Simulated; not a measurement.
KZnF3:
```xyz
5
Lattice="3.9733 0.0000 0.0000 0.0000 3.9733 0.0000 0.0000 0.0000 3.9733" Properties=species:S:1:pos:R:3 pbc="T T T"
K      0.0000     0.0000     0.0000
Zn     1.9867     1.9867     1.9867
F      1.9867     1.9867     0.0000
F      0.0000     1.9867     1.9867
F      1.9867     0.0000     1.9867
```

Relaxed with LDA.

**Question.** Decompose the optical modes at the zone centre into irreducible representations, and say which are infrared and Raman allowed.

**Answer.** Point group m-3m: Γ_opt = 3T1u + T2u. Infrared: T1u. Raman: none.

**Question.** Assign frequencies (DFPT, DFT-LDA with PAW potentials; without the LO–TO term).

**Answer.** T1u 128, T2u 145, T1u 180, T1u 457 cm⁻¹.

Space group Pm-3m (cubic perovskite). The cell was relaxed with LDA under the symmetry of its start; phonons on a q-mesh show no instability.

Potentials: the later of the program's two PAW sets.
